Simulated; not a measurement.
Relaxed HgSe (zinc blende):

```yaml
crystal:
  lattice:
    - [0.00000, 3.06660, 3.06660]
    - [3.06660, 0.00000, 3.06660]
    - [3.06660, 3.06660, 0.00000]
  atoms:
    - { symbol: Se, position: [0.25000, 0.25000, 0.25000] }
    - { symbol: Hg, position: [0.00000, 0.00000, 0.00000] }
```

Scan: atom 2 (Hg, nearest neighbour Se at 2.656 Å; its periodic images, 4.3 Å or more away, move with it) is displaced along Cartesian x, direction (1.000, 0.000, 0.000) in Cartesian axes, by s. The other atoms stay.

The numbers are results of PBEsol (plane waves to 420 eV, PAW, scalar-relativistic), not measurements. k mesh 8×8×8 (Γ-centred), Fermi-Dirac smearing 0.05 eV. Energies are smeared free energies. With partly filled bands, energies and forces of such displacements shift with the k mesh and the smearing. At this level the bands of HgSe touch or barely overlap. HgSe was relaxed with its symmetry unable to fall. Spin-orbit coupling is left out, though Hg is heavy. The PAW data are the program's earlier set. The zero of ΔE is the undisplaced structure. The last digit holds for this mesh only.

```
s (Å)   ΔE (meV/cell)
------  -------------
-0.800          956.3
-0.640       withheld
-0.480          346.9
-0.320          157.9
-0.160           40.6
0.000             0.0
0.160            40.6
0.320           157.9
0.480           346.9
0.640        withheld
0.800           956.3
```

Question: Fit an even polynomial form (powers 2, 4, 6) to the given rows and predict ΔE at s = -0.640.

Answer: Least squares on the 9 given rows: ΔE = (1585)·s² + (-461.8)·s⁴ + (498.9)·s⁶, in meV/cell with s in Å; root-mean-square residual 0.21 meV/cell. At -0.640 the fit gives 606.0 meV/cell; the calculation gives 611.0 meV/cell, so the interpolation is off by -5.0 (-0.8 %). The quadratic term alone would give 649.2 meV/cell.

(For displaced atoms, the force is minus the slope of the energy, and its curvature is a force constant, which sets phonon frequencies.)
